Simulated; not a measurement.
Hf₂F₂N:
```yaml
crystal:
  lattice:
    - [3.26581, 0.00000, 0.00000]
    - [-1.63291, 2.82828, 0.00000]
    - [0.00000, 0.00000, 36.00000]
  atoms:
    - { symbol: F, position: [0.33333, 0.66667, 0.43097] }
    - { symbol: Hf, position: [0.66667, 0.33333, 0.46822] }
    - { symbol: N, position: [0.00000, 0.00000, 0.50000] }
    - { symbol: Hf, position: [0.33333, 0.66667, 0.53178] }
    - { symbol: F, position: [0.66667, 0.33333, 0.56903] }
```
The layer is periodic in x and y and isolated along z.

Relaxed with PBE. Special points in fractions of this cell's reciprocal vectors: Γ (0.000, 0.000, 0.000); M (0.500, 0.000, 0.000); K (0.333, 0.333, 0.000).

Problem. List the band energies nearest the Fermi level at these points for DFT-PBE with spin–orbit coupling with PAW potentials.

Solution. In eV from the Fermi level; about four levels below and three above (degenerate sets whole), none deeper than 8.9 eV; points with the same levels are listed once.

| k | below | above |
|---|---|---|
| Γ | -0.51 -0.51 -0.07 -0.07 | 0.53 0.53 0.86 0.86 |
| M | -5.72 -5.72 -3.00 -3.00 | 1.71 1.71 2.21 2.21 |
| K | -0.14 -0.14 -0.02 -0.02 | 2.39 2.39 3.10 3.10 |

Space group P-3m1 (M2XT2 MXene (fcc sites)-type). The layer was typed in or built on a layer type; whether it exists free-standing was not checked. The PBE relaxation kept the symmetry of its start; whether a distortion lowers the energy is not shown. The workflow began spin-polarised and lost its moments.

Potentials: the later of the program's two PAW sets.
